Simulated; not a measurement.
HgTe (NiAs type, P6_3/mmc), PBE (plane waves, PAW), all energies at zero smearing, with the estimated change up to a 700 eV cutoff added, with one set of potentials and settings (totals compare only within such a set). Cell of 4 atoms (2 Hg, 2 Te): -41586.689 eV.

| element | reference phase | E (eV/atom) |
|---|---|---|
| Hg | P6_3/mmc, 2 atoms in the cell | -13813.4607 |
| Te | P3_221, 3 atoms in the cell | -6979.9590 |

Formation energy per atom, worked out: (-41586.689 − 2×(-13813.4607) − 2×(-6979.9590))/4 = 0.038 eV/atom (4 kJ per mol of atoms), at 0 K, without zero-point energy or fitted corrections.

A made-up cell: these elements were put on the sites of a structure type; neither database checked (COD, Materials Project) lists it. It is not the phase usual at ambient conditions (space group No. 216). Symmetry was held in the PBE relaxation; whether a distortion lowers the energy is not shown. The references are the lowest solids computed at this level, not always the standard phases. Spin–orbit coupling is left out wherever it is not named.

Potentials: the later of the program's two PAW sets.
